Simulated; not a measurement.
An unnamed-code run. Input:

Unnamed-code input:
```yaml
crystal:
  lattice:
    - [4.5970102577, 0.0, 0.0]
    - [-2.2985051288, 3.9811276646, 0.0]
    - [0.0, 0.0, 10.0275552246]
  atoms:
    - { symbol: In, position: [0.0, 0.4530421708, 0.6666666667] }
    - { symbol: In, position: [0.5469578292, 0.5469578292, 0.0] }
    - { symbol: In, position: [0.4530421708, 0.0, 0.3333333333] }
    - { symbol: Sb, position: [0.0, 0.4692448662, 0.1666666667] }
    - { symbol: Sb, position: [0.5307551338, 0.5307551338, 0.5] }
    - { symbol: Sb, position: [0.4692448662, 0.0, 0.8333333333] }
kpoints:
  mp_grid: { grid: [10, 10, 4] }
basis: { xc_grid: 2 }
hamiltonian:
  xc: pbesol
  pseudopotentials: { kind: paw }
scf:
  occupations: { method: gaussian, width: 0.05 }
relax:
  f_tol: 0.002
  max_steps: 60
  cell: { stress_tol: 0.008 }
output: { eigenvalues: true }
```

Output (shortened):

```
Relaxation: its limit of steps is 60 (relax.max_steps)
Pseudopotentials: kind: paw
Pseudopotential: In, paw, valence charge 13
Pseudopotential: Sb, paw, valence charge 15
Functional definition: PBEsol
Crystal: 6 atoms, lattice volume = 183.517 Å³
Basis set: ecut = 420 eV, 3627 PW (Γ), exchange–correlation on 64×64×144 points (8 copies of the dense FFT grid, shifted against one another)
Bands: 51, of which v1, the nominal top of the filled ones, is band 42 counted from 1 (41 counted from 0)
Symmetry: 6 space group operations
Space group: P3121 (ITA 152), of the structure as read, at distance tolerance 5.7e-5 Å
k-points: 50 of 400 (time reversal used)
PAW frozen core: In, regenerated for the run's functional, and the local potential with it
PAW frozen core: Sb, regenerated for the run's functional, and the local potential with it
Initial wavefunctions: pseudopotential atomic-orbital guess
Eigensolver: davidson
Functional: x = pbesol(κ = 0.804, μ = 0.12345679012345678), c = pbesol(β = 0.046)
all-band conjugate gradients solve this SCF's bands
the last iteration of the SCF fills more bands at one k-point than at another …
SCF 1 converged in 6 iterations: F = -35800.422514 eV  dr2 = 6.39e-8
relax step   1: F+E_penalty+E_count = -35800.42251422 eV  Δ(F+E_penalty+E_count) = +0.000e0 eV  max|allowed force component| = 2.892e-3 eV/Å  Δτ_max = 0.0000 Å  P = -0.031 GPa  Ω = 183.517 Å³  (6 SCF iters, dr2 threshold 1.00e-7 eV, accepted)
density extrapolation: transplant  |δρ|_rms = 1.937e-2 e/Å³  SAD shift = 7.059e-3 e/Å³
Crystal: 6 atoms, lattice volume = 183.243 Å³
Initial density: handed on by an earlier stage of this run
Initial wavefunctions: those handed on with the density
the last iteration of the SCF fills more bands at one k-point than at another …
SCF 2 converged in 5 iterations: F = -35800.422671 eV  dr2 = 6.92e-10
relax step   2: F+E_penalty+E_count = -35800.42267100 eV  Δ(F+E_penalty+E_count) = -1.568e-4 eV  max|allowed force component| = 4.030e-3 eV/Å  Δτ_max = 0.0027 Å  P = +0.025 GPa  Ω = 183.243 Å³  energy of the carried Pulay correction = +5.873e-5 eV  (5 SCF …
density extrapolation: transplant  |δρ|_rms = 1.940e-2 e/Å³  SAD shift = 1.280e-2 e/Å³
Crystal: 6 atoms, lattice volume = 183.210 Å³
the last iteration of the SCF fills more bands at one k-point than at another …
SCF 3 converged in 5 iterations: F = -35800.422741 eV  dr2 = 1.00e-9
relax step   3: F+E_penalty+E_count = -35800.42274132 eV  Δ(F+E_penalty+E_count) = -7.032e-5 eV  max|allowed force component| = 5.519e-3 eV/Å  Δτ_max = 0.0048 Å  P = +0.010 GPa  Ω = 183.210 Å³  energy of the carried Pulay correction = +6.575e-5 eV  (5 SCF …
density extrapolation: transplant  |δρ|_rms = 1.938e-2 e/Å³  SAD shift = 3.649e-2 e/Å³
Crystal: 6 atoms, lattice volume = 182.919 Å³
the last iteration of the SCF fills more bands at one k-point than at another …
SCF 4 converged in 6 iterations: F = -35800.422932 eV  dr2 = 1.00e-9
relax step   4: F+E_penalty+E_count = -35800.42293227 eV  Δ(F+E_penalty+E_count) = -1.909e-4 eV  max|allowed force component| = 3.841e-3 eV/Å  Δτ_max = 0.0173 Å  P = +0.022 GPa  Ω = 182.919 Å³  energy of the carried Pulay correction = +1.280e-4 eV  (6 SCF …
density extrapolation: transplant  |δρ|_rms = 1.935e-2 e/Å³  SAD shift = 2.655e-2 e/Å³
Crystal: 6 atoms, lattice volume = 182.851 Å³
the last iteration of the SCF fills more bands at one k-point than at another …
SCF 5 converged in 6 iterations: F = -35800.422976 eV  dr2 = 5.33e-10
relax step   5: F+E_penalty+E_count = -35800.42297636 eV  Δ(F+E_penalty+E_count) = -4.410e-5 eV  max|allowed force component| = 1.133e-3 eV/Å  Δτ_max = 0.0113 Å  P = -0.013 GPa  Ω = 182.851 Å³  energy of the carried Pulay correction = +1.426e-4 eV  (6 SCF …
density extrapolation: transplant  |δρ|_rms = 1.931e-2 e/Å³  SAD shift = 3.808e-3 e/Å³
Crystal: 6 atoms, lattice volume = 182.815 Å³
the last iteration of the SCF fills more bands at one k-point than at another …
SCF 6 converged in 5 iterations: F = -35800.422988 eV  dr2 = 2.27e-10
relax step   6: F+E_penalty+E_count = -35800.42298833 eV  Δ(F+E_penalty+E_count) = -1.196e-5 eV  max|allowed force component| = 9.280e-4 eV/Å  Δτ_max = 0.0021 Å  P = +0.003 GPa  Ω = 182.815 Å³  energy of the carried Pulay correction = +1.503e-4 eV  (5 SCF …
Crystal: 6 atoms, lattice volume = 182.815 Å³
Initial wavefunctions: pseudopotential atomic-orbital guess (no wavefunctions were taken with the density)
the last iteration of the SCF fills more bands at one k-point than at another …
SCF 7 converged in 6 iterations: F = -35800.422850 eV  dr2 = 5.21e-14
relax step   7: F+E_penalty+E_count = -35800.42284990 eV  Δ(F+E_penalty+E_count) = +1.384e-4 eV  max|allowed force component| = 9.230e-4 eV/Å  Δτ_max = 0.0000 Å  P = +0.003 GPa  Ω = 182.815 Å³  stress off target by 5.68e-3 GPa  SCF on the basis re-selected at …
SCF converged after 6 iterations
Stability not checked: this state was not tested for a lower state beside it, because too few of the mixer's solves of this state at the end of the SCF gave a …
Free energy (F): -35800.422850 eV
Harris-Foulkes:  -35800.422850 eV  (|F-HF|=1.46e-11)
Internal energy: -35800.422811 eV  (E = F + TS)
E sigma→0 (E₀):  -35800.422830 eV
Entropy (-TS):   -0.000039 eV (-0.007 meV/atom)
Fermi energy:    8.744008 eV
--- Per-component energies (eV) ---
  E_band       = -680.794990
  E_kinetic    = 1351.691162
  E_local      = -8720.426921  (includes V_loc(G=0)·N_el)
  E_nonlocal   = 2197.791311
  E_hartree    = 3735.614900
  E_xc         = -1052.678326
  E_vxc        = -589.231241  (∫ρ·V_xc dr)
  E_paw        = -25751.412714  (= ΣΔE_a)
  E_vpaw       = -2391.849181  (= ΣTr[D̂ρ^β])
  E_aug_tail   = 0.000070  (compensation charges beyond the density's cutoff)
  E_ewald      = -7562.705571
  E_core_change = 1.703279  (= ΣΔE_core)
  E_smearing   = -0.000039  (= −TS)
  E_closure    = 0.000000  (closes the sum)
  Σ components = -35800.422850   (vs F -35800.422850, Δ=0.00e0)
--- Forces (eV/Å), atoms counted from 1 ---
  atom   1  In     0.00030466    -0.00052768     0.00000000
  atom   2  In     0.00030466     0.00052768     0.00000000
  atom   3  In    -0.00060932     0.00000000     0.00000000
  atom   4  Sb    -0.00046148     0.00079931     0.00000000
  atom   5  Sb    -0.00046148    -0.00079931     0.00000000
  atom   6  Sb     0.00092297     0.00000000     0.00000000
  max |Σ_I F_I| component: 1.17e-16 eV/Å
--- Stress (GPa, compression-positive) ---
        0.002176       0.000000       0.000000
        0.000000       0.002176       0.000000
        0.000000       0.000000       0.005685
  P = ⅓ Tr σ = 0.0033 GPa (0.033 kbar)
  The stress holds the Pulay correction. Without it, at fixed plane waves, as pw.x and ABINIT print it: P = -0.0311 GPa
  The stress includes an estimate of the error left by incomplete SCF convergence (largest component 0.0000 GPa).
--- Band table (eV; the first three rows and the last of 50) ---
  k-point 0: bands = ["-20.0356", "-20.0356", "-20.0301", "-20.0143", "-20.0143", "-20.0141", "-20.0122", "-20.0117", "-20.0117", "-19.9806", "-19.9782", "-19.9782", "-19.9766", "-19.9753", "-19.9753", "-6.0162", "-6.0162", "-5.9709", "-5.9709", "-5.9673", …
  k-point 1: bands = ["-20.0368", "-20.0338", "-20.0306", "-20.0145", "-20.0142", "-20.0138", "-20.0122", "-20.0120", "-20.0115", "-19.9804", "-19.9791", "-19.9775", "-19.9765", "-19.9756", "-19.9751", "-6.0257", "-6.0031", "-5.9789", "-5.9766", "-5.9603", …
  k-point 2: bands = ["-20.0373", "-20.0320", "-20.0320", "-20.0145", "-20.0145", "-20.0134", "-20.0126", "-20.0117", "-20.0117", "-19.9799", "-19.9799", "-19.9772", "-19.9761", "-19.9761", "-19.9751", "-6.0291", "-5.9891", "-5.9891", "-5.9817", "-5.9530", …
  k-point 49: bands = ["-20.0362", "-20.0355", "-20.0313", "-20.0144", "-20.0131", "-20.0129", "-20.0109", "-20.0108", "-20.0104", "-19.9785", "-19.9780", "-19.9774", "-19.9763", "-19.9751", "-19.9751", "-6.0705", "-6.0676", "-5.9889", "-5.9879", "-5.9468", …
  band table: 51 of 51 bands, residual norms ≤ 1.0e-3 eV
--- Relaxed structure (6 steps of the walk, 6 accepted, 1 SCFs on fresh bases) ---
  F+E_penalty+E_count = -35800.42284990 eV   max|allowed force component| = 9.230e-4 eV/Å   (the final SCF, on the basis selected at the relaxed cell)
to start a new deck from the relaxed geometry:
  cell:  # Å, volume = 182.8155 Å³
    - [4.5874278143171425, -2.8807265376528563e-11, 4.942045787112317e-19]
    - [-2.2937139071336237, 3.972829025240372, 0.0]
    - [1.0780188486648986e-18, 4.644982242606778e-19, 10.030991614830274]
  atoms:
    - { symbol: In, position: [2.7559939908943862e-17, 0.4456484270593547, 0.6666666666666664] }
    - { symbol: In, position: [0.5543515729406453, 0.5543515729406453, -1.6295048992054054e-19] }
    - { symbol: In, position: [0.44564842705935476, 0.0, 0.3333333333333332] }
    - { symbol: Sb, position: [8.321781792021548e-17, 0.4643605733363348, 0.16666666666666657] }
    - { symbol: Sb, position: [0.535639426663665, 0.5356394266636648, 0.4999999999999999] }
    - { symbol: Sb, position: [0.4643605733363348, 0.0, 0.833333333333333] }
```

Cost: around 4 core-minutes (rough) on shared cores.

Space group P3_121. The start of the workflow was typed in or built on a structure type; neither database checked (COD, Materials Project) lists it. It is not the phase usual at ambient conditions (space group No. 216). Symmetry was held in the PBEsol relaxation; whether a distortion lowers the energy is not shown. Spin–orbit coupling is left out wherever it is not named.

Potentials: the later of the program's two PAW sets.

The unnamed code is a plane-wave DFT program.
